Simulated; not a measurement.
MgO (rock salt), relaxed with r²SCAN+D4 (plane waves, PAW): a = b = c = 4.1941 Å, α = β = γ = 90.00°.

gap (eV): 5.76
ΔH_f (eV/atom): -2.98
electron conductivity mass (mₑ): 0.37

### Question
The same phase is relaxed and computed with PBE+D3(BJ) in the same code. What are the cell and these values now?

### Answer
a = 4.208 Å, b = 4.208 Å, c = 4.208 Å, α = 90.00°, β = 90.00°, γ = 90.00°.

gap (eV): 4.77
ΔH_f (eV/atom): -2.79
electron conductivity mass (mₑ): 0.35

All cells were relaxed under the symmetry of their starts (and spin orders); stability against distortions was not tested throughout.

Potentials: the later of the program's two PAW sets.

The program is a plane-wave DFT code.

Formation energies count from the lowest solids of the elements computed at the same level, not from gases.
